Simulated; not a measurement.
Consider the following.

SiGe:
```cif
data_Ge2Si2
_chemical_formula_sum 'Si2 Ge2'
_space_group_name_H-M_alt 'P 1'
_space_group_IT_number 1
_cell_length_a 3.91972
_cell_length_b 3.92555
_cell_length_c 5.53403
_cell_angle_alpha 90.000
_cell_angle_beta 90.000
_cell_angle_gamma 90.000
loop_
_space_group_symop_operation_xyz
  'x, y, z'
loop_
_atom_site_label
_atom_site_type_symbol
_atom_site_fract_x
_atom_site_fract_y
_atom_site_fract_z
_atom_site_occupancy
Si1 Si 0.75000 0.00000 0.88024 1
Si2 Si 0.25000 0.00000 0.11976 1
Ge1 Ge 0.25000 0.50000 0.36916 1
Ge2 Ge 0.75000 0.50000 0.63084 1
```

This is the PBEsol-relaxed structure.

Q: All from DFT-PBEsol with PAW potentials, unless another level is named. Give the hole effective mass.

A: 0.058, 0.23, 2.0 mₑ (principal values).

Q: Next, the electron effective mass with spin–orbit coupling?

A: 0.30, 0.42, 0.62 mₑ (principal values).

Q: And the formation energy from the elements (no fitted shifts)?

A: 0.013 eV/atom.

Q: Predict the weight of the conduction-edge state by species (Voronoi cells).

A: Ge 50 %, Si 50 %.

Space group Pmma. The start of the workflow was typed in or built on a structure type; neither database checked (COD, Materials Project) lists it. Its standing as an ambient phase is unchecked. Symmetry was held in the PBEsol relaxation; of distortions, only those at the zone centre were tested. The references are the lowest solids computed at this level, not always the standard phases. Scalar-relativistic: spin–orbit coupling is off unless named, which matters more the heavier the elements.

Potentials: the earlier of the program's two PAW sets. The files were generated under PBE; for other functionals the program regenerates the frozen cores, and for LDA and PBEsol the local potential too.

Edges and masses are those of Kohn–Sham bands, whose gap is no quasiparticle gap.
